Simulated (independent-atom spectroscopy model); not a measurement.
Peak areas are calculated for a homogeneous solid (computed cross sections, dipole angular factors, TPP-2M paths, tabulated binding energies of the elements, no chemical shifts). The TPP-2M gap parameter is set to 0, which shortens the paths if the solid is an insulator. Listed are full shells bound by more than 14 eV, with kinetic energy above 150 eV and area above 1 % of the strongest (a doublet is listed only if both partners pass the cuts on binding and kinetic energy, and then whole if its stronger partner passes 1 %); Auger lines and the 2s levels of N, O and F are left out, and shallow levels are bands in real solids. Conditions: photon energy 1253.6 eV, 45° between source and analyser; density 8.327 g/cm³.

Problem. Every element of the compound shows at least one peak. Which elements are present, and in what ratio?

```csv
binding energy (eV),relative intensity
20.0,2.7
66.2,20.9
68.0,10.8
72.6,2.4
110.8,10.6
117.8,2.4
142.6,34.7
271.0,10.4
286.0,4.5
378.6,3.5
852.7,100.0
870.0,50.2
1008.6,21.1
```

In this model the signal per atom, relative to the largest, is 1.00 for the peak at 142.6, 0.720 for the peak at 852.7, 0.0690 for the peak at 117.8.

Solution. GdAlNi₄. Assignments: 20.0 Gd 5p, 66.2 Ni 3p3/2, 68.0 Ni 3p1/2, 72.6 Al 2p, 110.8 Ni 3s, 117.8 Al 2s, 142.6 Gd 4d, 271.0 Gd 4p3/2, 286.0 Gd 4p1/2, 378.6 Gd 4s, 852.7 Ni 2p3/2, 870.0 Ni 2p1/2, 1008.6 Ni 2s. Intensity over signal per atom gives Gd 34.7/1.00 ≈ 35, Ni 100.0/0.720 ≈ 140, Al 2.4/0.0690 ≈ 35, in the ratio 1 : 4 : 1.
